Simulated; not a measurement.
CrCuO$_{2}$:
```xyz
8
Lattice="4.9267 0.0000 0.0000 0.0000 2.9570 0.0000 -1.5536 0.0000 5.7449" Properties=species:S:1:pos:R:3 pbc="T T T"
Cu     0.0000     0.0000     0.0000
Cr     1.6866     0.0000     2.8724
O      0.0122     0.0000     1.8346
O      3.3610     0.0000     3.9103
Cu     2.4634     1.4785     0.0000
Cr    -0.7768     1.4785     2.8724
O      2.4755     1.4785     1.8346
O      0.8976     1.4785     3.9103
```
The run is spin-polarised; directions of the spins, atom by atom: 0 ↑ 0 0 0 ↓ 0 0.

Relaxed with PBEsol.

Give the Bader charges and basin volumes of the independent atoms, DFT-PBEsol with PAW potentials.



```csv
atom,Bader charge (e),Bader volume (Å³)
Cu1,+0.55,13.7
Cr2,+1.71,7.6
O3,-1.13,10.3
```

Space group C2/m. The cell lies within 0.15 Å of space group R-3m, so the lower symmetry may be a remainder of the relaxation or due to the spin order. The cell was relaxed with PBEsol under the symmetry of its start, as lowered by the spin order. The final state is antiferromagnetic, chosen from 4 collinear starts compared on coarse meshes (ties went to the first, and starts can fall back to one state), not a proven ground state. No Hubbard U is applied.

Potentials: the later of the program's two PAW sets.
